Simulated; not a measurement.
## Molecular dynamics of BaThO₃ in the perovskite structure

The computed numbers are results of PBEsol, scalar-relativistic (no spin polarisation) in a plane-wave PAW code at 420 eV, Γ-centred 2×3×3 mesh, 0.05 eV Gaussian smearing. The datasets are the program's generated set soft_2.

The compound is reported in the structure type of the start. The ideal cubic cell shuts out tilts of the octahedra, which such structures often take.

A 2×1×1 supercell of the relaxed crystal (10 atoms) starts from its ideal positions with Maxwell–Boltzmann velocities for 300 K; NVT with a Langevin thermostat, time step 3.0 fs.

```yaml
crystal:
  lattice:
    - [9.0861569868, 0.0, 0.0]
    - [0.0, 4.5430784934, 0.0]
    - [0.0, 0.0, 4.5430784934]
  atoms:
    - { symbol: Ba, position: [0.0, 0.0, 0.0] }
    - { symbol: Th, position: [0.25, 0.5, 0.5] }
    - { symbol: O, position: [0.0, 0.5, 0.5] }
    - { symbol: O, position: [0.25, 0.5, 0.0] }
    - { symbol: O, position: [0.25, 0.0, 0.5] }
    - { symbol: Ba, position: [0.5, 0.0, 0.0] }
    - { symbol: Th, position: [0.75, 0.5, 0.5] }
    - { symbol: O, position: [0.5, 0.5, 0.5] }
    - { symbol: O, position: [0.75, 0.5, 0.0] }
    - { symbol: O, position: [0.75, 0.0, 0.5] }
basis:
  ecutwfc: 420
  ecutrho_ratio: 4
kpoints:
  mp_grid: { grid: [2, 3, 3] }
hamiltonian:
  xc: pbesol
scf:
  occupations: { method: gaussian, width: 0.05 }
output:
  forces: true
  stress: true
  eigenvalues: true
md:
  timestep: 3.0
  n_steps: 40
  ensemble: nvt_langevin
  temperature: 300
  initial_velocities: maxwell_boltzmann
  seed: 358776
```

Launched as:
```sh
dft run input.yaml --threads 8 --pin off --max-ram 12288MiB --backend cpu --events-out ev --progress --plain --runs-dir out
```

How do temperature, potential energy and pressure develop over the first steps?

Kinetic energy flows into the lattice: the temperature goes from 270 K to a minimum of 219 K at 45 fs and stands at 329 K after 120 fs, with the potential energy 10 meV/atom over the start. Starting from the bottom of their wells, the modes swing together and trade kinetic for potential energy, and the thermostat adds or takes energy besides: kinetic plus potential energy has changed by 18 meV/atom at the last step. On so few atoms its random kicks make the temperature jump from step to step. The run is far too short for thermal averages. The temperature counts 3N degrees of freedom, and the pressure holds the kinetic part.

| t (fs) | T (K) | E_pot − E_pot(0) (meV/atom) | P (GPa) | rms shift (Å) |
| --- | --- | --- | --- | --- |
| 0.0 | 270 | 0.0 | 0.15 | 0.000 |
| 12.0 | 273 | 4.5 | 0.10 | 0.056 |
| 24.0 | 241 | 9.9 | -0.29 | 0.108 |
| 36.0 | 243 | 15.4 | -0.59 | 0.153 |
| 48.0 | 246 | 16.8 | -0.66 | 0.188 |
| 60.0 | 338 | 11.0 | -0.77 | 0.219 |
| 72.0 | 398 | 4.6 | -0.75 | 0.244 |
| 84.0 | 359 | 5.0 | -0.50 | 0.272 |
| 96.0 | 329 | 8.3 | -0.26 | 0.309 |
| 108.0 | 352 | 9.4 | 0.33 | 0.339 |
| 120.0 | 329 | 9.9 | 0.97 | 0.369 |

Positions (Å) and forces (eV/Å) at t = 117.0 fs:

```xyz
10
Lattice="9.086 0.000 0.000 0.000 4.543 0.000 0.000 0.000 4.543" Properties=species:S:1:pos:R:3:forces:R:3 pbc="T T T"
Ba   -0.200    0.085    0.195    0.398    0.069   -0.106
Th    2.357    2.329    2.257   -0.925   -0.469    0.638
O     0.169    2.332    1.964   -0.877    0.093    0.412
O     2.655    2.114    0.085    0.451    0.264   -0.766
O     2.391    0.064    2.594    0.244   -0.302   -0.158
Ba    4.333   -0.127   -0.284   -0.162    0.455    0.443
Th    6.869    2.370    2.375    1.627   -0.845   -0.768
O     4.645    2.555    2.455    0.269   -0.001   -0.026
O     7.379    2.235   -0.001   -0.895    0.290    0.559
O     7.067    0.036    2.609   -0.129    0.446   -0.228
```

Cost: 57 s on 8 threads of Arm Neoverse V2, with other jobs on the host, peak memory 0.77 GiB.

 Spin–orbit coupling, which matters for such heavy elements, is left out.
